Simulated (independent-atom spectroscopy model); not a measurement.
**Angle-resolved photoemission from 6.9 nm Zr on SrTiO₃**

Calculated: angle-resolved photoelectron peak ratio of a uniform film on a substrate, with effective attenuation lengths from TPP-2M inelastic mean free paths (nominal band gaps) corrected for elastic scattering by the single-scattering albedo, Dirac-Hartree-Slater cross sections, magic-angle geometry in the dipole approximation. Angles are from the surface normal. Film Zr (5.84 g/cm³) on SrTiO₃ (5.12 g/cm³), photon energy 9251.7 eV, peaks Zr 2s (film) and Ti 1s (substrate).

Attenuation lengths: 9.79 nm for the film peak in the film, 6.54 nm for the substrate peak in the film and 5.83 nm in the substrate.

The ratio is R = R∞·[1 − exp(−d/(L_f cos θ))]/exp(−d/(L_s cos θ)), with L_f and L_s the first two lengths and R∞ = 1.782 the ratio of the bulk signals, which holds the third.

| emission angle (°) | film/substrate ratio |
| --- | --- |
| 0 | 2.59 |
| 10 | 2.66 |
| 20 | 2.89 |
| 30 | 3.36 |
| 40 | 4.25 |
| 45 | 5.00 |
| 50 | 6.13 |
| 55 | 7.94 |
